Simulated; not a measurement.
The relaxed structure here is a generated cell of WC: the first start was made by placing the elements on the sites of a structure type, and the end was not matched to a known phase here, so it may be hypothetical. Known forms of WC include space group No. 187.

A relaxed structure of WC. Space group P6₃/mmc (No. 194), NiAs type. Calculation: r2SCAN (plane waves to 500 eV, PAW, scalar-relativistic).

Space group P6₃/mmc (No. 194); a = 2.9092 Å, b = 2.9092 Å, c = 5.7285 Å, α = 90.00°, β = 90.00°, γ = 120.00°

| atom | site | symmetry | x | y | z |
|---|---|---|---|---|---|
| W | 2a | -3m. | 0.0000 | 0.0000 | 0.0000 |
| C | 2d | -6m2 | 0.6667 | 0.3333 | 0.2500 |

```yaml
volume_per_atom: 10.50 Å³
density: 15.49 g/cm³
band_gap: zero (metallic)
Density of states at the Fermi level: about 0.31 states/eV/atom (0.05 eV Fermi–Dirac broadening, 18×18×8 k-mesh)
shortest_distances: C–W 2.21 Å; W–W 2.86 Å; C–C 2.91 Å
k-mesh: 18×18×8
```

No spin polarisation in the result.

The run could not lose the symmetry of its start, so the end can be a saddle point.
